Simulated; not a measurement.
# How far is this NaAu from the hull?

Level of theory: DFT PBE, scalar-relativistic, plane waves, PAW. Settings: cutoff 420 eV, Γ-centred meshes spaced at most about 0.3 Å⁻¹, and about 0.25 Å⁻¹ or finer for metals (2π included), Gaussian smearing. No spin polarisation.

Formation energies are uncorrected and refer to the elements' standard structures at the same level.

All energies are static (0 K, no zero-point motion). These runs have no spin–orbit coupling, which can matter for Au.

The competitors are the elements and 3 reference phases of this chemical system (from databases or known types: Na2Au, NaAu, NaAu2), relaxed at the same level; other known phases may be missing.

The candidate was reached from: random cell.

```xyz
2
Lattice="0.0000 3.0208 3.0208 3.0208 0.0000 3.0208 3.0208 3.0208 0.0000" Properties=species:S:1:pos:R:3 pbc="T T T"
Na    3.0208    3.0208    3.0208
Au    0.0000    0.0000    0.0000
```

The lowest competing mixture at this composition:

```
phase       space group             source  share of atoms  ΔE_f (eV/atom)
NaAu2   Fd-3m (No. 227)  Materials Project          0.5000          -0.374
Na2Au  I4/mcm (No. 140)  Materials Project          0.5000          -0.285
```

Question: What are the hull's energy here, the candidate's formation energy and its margin?

Answer: The hull lies at -0.330 eV/atom, the weighted sum of the last column. The candidate has -0.137 eV/atom, which is 193 meV/atom above it (192 meV/atom from unrounded values). The candidate matches no cell in the subsets of the Crystallography Open Database and the Materials Project at hand. It is metastable at best. Whether it is a true minimum wasn't tested by phonons. It has the rock salt type.
